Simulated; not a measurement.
Relaxed structures of W for which phonons were computed (DFPT at Γ and, for small cells, zone-boundary points). All values below come from r2SCAN (plane waves to 500 eV, PAW, scalar-relativistic).

```json
[
 {"structure": "Fmmm, oF8", "E − E(Im-3m, cI2, bcc (W type)) (eV/atom)": "0.79", "V (Å³/atom)": "16.73"},
 {"structure": "Im-3m, cI2, bcc (W type)", "E − E(Im-3m, cI2, bcc (W type)) (eV/atom)": "0.00", "V (Å³/atom)": "15.93"},
 {"structure": "Fm-3m, cF4, fcc (Cu type)", "E − E(Im-3m, cI2, bcc (W type)) (eV/atom)": "0.56", "V (Å³/atom)": "16.22"}
]
```

**Question.** Which of them are dynamically unstable at the sampled points?

**Answer.** 
- Fmmm, oF8: unstable, lowest mode about 100i cm⁻¹
- Im-3m, cI2, bcc (W type): nothing beyond 15i cm⁻¹
- Fm-3m, cF4, fcc (Cu type): weakly unstable at these points (20×20×20 k-mesh), lowest mode about 25i cm⁻¹

Probably no minimum, since a slightly shaken restart fell lower: Fmmm, oF8 (by 0.79 eV/atom, to Im-3m). Each run could gain symmetry but not lose that of its start, so entries can be saddle points. Bcc is tungsten's known bulk phase; the fcc and Fmmm cells are hypothetical, made by placing W on other elements' structure types. Static energies at zero pressure. No spin polarisation in the result.
